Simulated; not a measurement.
Ag3Pt, in the lowest of the structures calculated here: Pm-3m (No. 221), cP4, Cu3Au type; a = 4.009 Å, b = 4.009 Å, c = 4.009 Å, α = 90.00°, β = 90.00°, γ = 90.00°; Ag 3c (0.000, 0.500, 0.500); Pt 1a (0.000, 0.000, 0.000). These are PBEsol (plane waves to 420 eV, PAW, scalar-relativistic) values and carry that method's errors. Element references, the lowest calculated here: Ag (Fm-3m), Pt (Fm-3m).

Total energies (eV/atom, σ → 0; comparable only within this code, potentials and settings):

```tsv
phase	E (eV/atom)
Ag3Pt (Pm-3m)	-8737.626
Ag (Fm-3m)	-7522.250
Pt (Fm-3m)	-12383.821
```

Q: What is the formation energy of this Pm-3m form of Ag3Pt from the elements?

A: E_f = -8737.626 − [3 × (-7522.250) + 1 × (-12383.821)] / 4 = 0.02 eV/atom (0.1 eV per formula unit).

Static energies, no anion corrections, no zero-point energy. Values are rounded to 0.01 eV/atom. Spin-orbit coupling is missing from these energies, which matters for elements this heavy. The compounds carry no spin polarisation.
